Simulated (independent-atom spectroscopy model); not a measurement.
**X-ray reflectivity of IrO₂ / Si**

Model calculation of the specular X-ray reflectivity by Parratt recursion with Névot-Croce roughness and Henke factors; no beam divergence or background; θ is the grazing angle of incidence, not 2θ. Photon energy 10000 eV; layers from the top.

```
layer  density (g/cm³)  thickness (nm)  roughness of its top (nm)
 IrO₂            10.48            2.71                       0.24
   Si             2.33       substrate                       0.41
```

(θ (°), log₁₀ R): (0.100, -0.02), (0.150, -0.04), (0.200, -0.35), (0.250, -0.63), (0.300, -0.83), (0.350, -1.00), (0.400, -1.15), (0.450, -1.30), (0.500, -1.44), (0.550, -1.58), (0.600, -1.71), (0.650, -1.85), (0.700, -1.99), (0.750, -2.13), (0.800, -2.27), (0.850, -2.42), (0.900, -2.58), (0.950, -2.75), (1.000, -2.93), (1.050, -3.12), (1.100, -3.33), (1.150, -3.56), (1.200, -3.80), (1.250, -4.05), (1.300, -4.26), (1.350, -4.39), (1.400, -4.41), (1.450, -4.35), (1.500, -4.27), (1.550, -4.21), (1.600, -4.17), (1.650, -4.14), (1.700, -4.13), (1.750, -4.14), (1.800, -4.16), (1.850, -4.19), (1.900, -4.23), (1.950, -4.29), (2.000, -4.35), (2.050, -4.42), (2.100, -4.50), (2.150, -4.59), (2.200, -4.69), (2.250, -4.80), (2.300, -4.91), (2.350, -5.02), (2.400, -5.13), (2.450, -5.24), (2.500, -5.35), (2.550, -5.43), (2.600, -5.50), (2.650, -5.56), (2.700, -5.59), (2.750, -5.61), (2.800, -5.63), (2.850, -5.64), (2.900, -5.65), (2.950, -5.67), (3.000, -5.69), (3.050, -5.72)

The reflectivity stays below one half from 0.2° on. Away from its ends the grid shows 1 minimum deeper than 0.02 in log₁₀ R, and log₁₀ R is -5.7 at 3.05°.
